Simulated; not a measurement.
Input, command and steps of a relaxation.

```yaml
crystal:
  lattice:
    - [-1.9373136752, 1.9373136752, 4.7591334504]
    - [1.9373136752, -1.9373136752, 4.7591334504]
    - [1.9373136752, 1.9373136752, -4.7591334504]
  atoms:
    - { symbol: Sr, position: [0.1365, 0.1365, 0.0] }
    - { symbol: W, position: [0.5221, 0.5221, 0.0] }
    - { symbol: "N", position: [0.8858, 0.3858, 0.5], spin: 0.49 }
    - { symbol: "N", position: [0.3858, 0.8858, 0.5], spin: 0.49 }
    - { symbol: "N", position: [0.7504, 0.7504, 0.0] }
basis:
  ecutwfc: 420
kpoints:
  mp_grid: { grid: [6, 6, 6] }
hamiltonian:
  xc: pbe
scf:
  occupations: { method: gaussian, width: 0.1 }
  lower_state_search: "off"
output:
  forces: true
  stress: true
  eigenvalues: true
  populations: true
magnetization:
  spin_polarized: true
relax:
  adjacent_minimum: "off"
  f_tol: 0.04
  max_steps: 70
  cell: { stress_tol: 0.4 }
```

```bash
dft run input.yaml --threads 1 --pin off --max-ram 2560MiB --backend cpu --events-out ev --progress --plain --runs-dir out
```

Computed with an electronic-structure code, DFT PBE, scalar-relativistic, plane waves, PAW.

Of 17 frames 10 are shown, positions in Å and forces in eV/Å; the SCF threshold varies from step to step. Steps run on the plane waves of an earlier cell, with a Pulay correction in the pressure. The basis is chosen afresh for the last frame, the zero of the energies, and at times for earlier ones too; energy and pressure step there, also at an unchanged geometry. Here that happened at step 13 (-18 meV/atom, 1.2 GPa); the frames before carry an error of that size.

```xyz
5
Lattice="-1.9373 1.9373 4.7591 1.9373 -1.9373 4.7591 1.9373 1.9373 -4.7591" Properties=species:S:1:pos:R:3:forces:R:3 pbc="T T T" step=1 free_energy_over_end_meV_per_atom=1744.99 pressure_GPa=-15.25
Sr    0.0000    0.0000    1.2992    0.0000    0.0000    2.7907
W     0.0000    0.0000    4.9695    0.0000    0.0000   -5.2824
N     0.0000    1.9373    3.6721    0.0000    0.0000    4.2087
N     1.9373    0.0000    3.6721    0.0000    0.0000    4.2087
N     0.0000    0.0000    7.1425    0.0000    0.0000   -5.9259
5
Lattice="-1.9461 1.9461 4.4442 1.9461 -1.9461 4.4442 1.9461 1.9461 -4.4442" Properties=species:S:1:pos:R:3:forces:R:3 pbc="T T T" step=3 free_energy_over_end_meV_per_atom=533.33 pressure_GPa=-3.78
Sr    0.0000    0.0000    1.3810    0.0000    0.0000    1.5949
W     0.0000    0.0000    4.4337    0.0000    0.0000   -1.7794
N     0.0000    1.9461    3.6299    0.0000    0.0000    2.5059
N     1.9461    0.0000    3.6299    0.0000    0.0000    2.5059
N     0.0000    0.0000    6.3075    0.0000    0.0000   -4.8274
5
Lattice="-1.9417 1.9417 4.7045 1.9417 -1.9417 4.7045 1.9417 1.9417 -4.7045" Properties=species:S:1:pos:R:3:forces:R:3 pbc="T T T" step=5 free_energy_over_end_meV_per_atom=159.85 pressure_GPa=2.68
Sr    0.0000    0.0000    1.6189    0.0000    0.0000   -0.2219
W     0.0000    0.0000    4.5321    0.0000    0.0000    0.5562
N     0.0000    1.9417    4.0231    0.0000    0.0000    0.2880
N     1.9417    0.0000    4.0231    0.0000    0.0000    0.2880
N     0.0000    0.0000    6.3202    0.0000    0.0000   -0.9096
5
Lattice="-1.9286 1.9286 4.9355 1.9286 -1.9286 4.9355 1.9286 1.9286 -4.9355" Properties=species:S:1:pos:R:3:forces:R:3 pbc="T T T" step=6 free_energy_over_end_meV_per_atom=100.45 pressure_GPa=5.03
Sr    0.0000    0.0000    1.7123    0.0000    0.0000   -0.1571
W     0.0000    0.0000    4.7382    0.0000    0.0000    0.0247
N     0.0000    1.9286    4.2857    0.0000    0.0000   -0.3574
N     1.9286    0.0000    4.2857    0.0000    0.0000   -0.3574
N     0.0000    0.0000    6.5028    0.0000    0.0000    0.8465
5
Lattice="-1.8900 1.8900 5.4045 1.8900 -1.8900 5.4045 1.8900 1.8900 -5.4045" Properties=species:S:1:pos:R:3:forces:R:3 pbc="T T T" step=8 free_energy_over_end_meV_per_atom=34.42 pressure_GPa=0.01
Sr    0.0000    0.0000    2.0364    0.0000    0.0000    0.1249
W     0.0000    0.0000    5.2191    0.0000    0.0000    0.0182
N     0.0000    1.8900    4.6468    0.0000    0.0000   -0.1605
N     1.8900    0.0000    4.6468    0.0000    0.0000   -0.1605
N     0.0000    0.0000    7.0210    0.0000    0.0000    0.1779
5
Lattice="-1.8494 1.8494 5.5853 1.8494 -1.8494 5.5853 1.8494 1.8494 -5.5853" Properties=species:S:1:pos:R:3:forces:R:3 pbc="T T T" step=10 free_energy_over_end_meV_per_atom=22.72 pressure_GPa=-0.43
Sr    0.0000    0.0000    2.2895    0.0000    0.0000   -0.0058
W     0.0000    0.0000    5.4045    0.0000    0.0000    0.1590
N     0.0000    1.8494    4.7215    0.0000    0.0000   -0.0250
N     1.8494    0.0000    4.7215    0.0000    0.0000   -0.0250
N     0.0000    0.0000    7.2214    0.0000    0.0000   -0.1032
5
Lattice="-1.8490 1.8490 5.5647 1.8490 -1.8490 5.5647 1.8490 1.8490 -5.5647" Properties=species:S:1:pos:R:3:forces:R:3 pbc="T T T" step=12 free_energy_over_end_meV_per_atom=22.42 pressure_GPa=-0.02
Sr    0.0000    0.0000    2.2844    0.0000    0.0000   -0.0114
W     0.0000    0.0000    5.3868    0.0000    0.0000   -0.0202
N     0.0000    1.8490    4.6994    0.0000    0.0000    0.0060
N     1.8490    0.0000    4.6994    0.0000    0.0000    0.0060
N     0.0000    0.0000    7.1986    0.0000    0.0000    0.0197
5
Lattice="-1.8490 1.8490 5.5647 1.8490 -1.8490 5.5647 1.8490 1.8490 -5.5647" Properties=species:S:1:pos:R:3:forces:R:3 pbc="T T T" step=13 free_energy_over_end_meV_per_atom=4.42 pressure_GPa=1.19
Sr    0.0000    0.0000    2.2844    0.0000    0.0000   -0.0098
W     0.0000    0.0000    5.3868    0.0000    0.0000   -0.0406
N     0.0000    1.8490    4.6994    0.0000    0.0000    0.0080
N     1.8490    0.0000    4.6994    0.0000    0.0000    0.0080
N     0.0000    0.0000    7.1986    0.0000    0.0000    0.0344
5
Lattice="-1.8381 1.8381 5.7228 1.8381 -1.8381 5.7228 1.8381 1.8381 -5.7228" Properties=species:S:1:pos:R:3:forces:R:3 pbc="T T T" step=15 free_energy_over_end_meV_per_atom=0.86 pressure_GPa=-0.16
Sr    0.0000    0.0000    2.3910    0.0000    0.0000   -0.0035
W     0.0000    0.0000    5.5437    0.0000    0.0000   -0.0119
N     0.0000    1.8381    4.8284    0.0000    0.0000    0.0298
N     1.8381    0.0000    4.8284    0.0000    0.0000    0.0298
N     0.0000    0.0000    7.3667    0.0000    0.0000   -0.0438
5
Lattice="-1.8385 1.8385 5.7203 1.8385 -1.8385 5.7203 1.8385 1.8385 -5.7203" Properties=species:S:1:pos:R:3:forces:R:3 pbc="T T T" step=17 free_energy_over_end_meV_per_atom=0.00 pressure_GPa=0.04
Sr    0.0000    0.0000    2.3861    0.0000    0.0000   -0.0005
W     0.0000    0.0000    5.5406    0.0000    0.0000   -0.0105
N     0.0000    1.8385    4.8292    0.0000    0.0000    0.0034
N     1.8385    0.0000    4.8292    0.0000    0.0000    0.0034
N     0.0000    0.0000    7.3625    0.0000    0.0000    0.0041
```

The start puts this composition into another compound's structure type, which needn't suit it. At the end the space group is I4mm (tolerance 0.05 Å).

It took 3.1 min on 1 thread of Arm Neoverse V2 (shared host), peak memory 0.43 GiB.

The k mesh is coarse. Spin-orbit coupling is left out, which matters for the bands of heavy elements.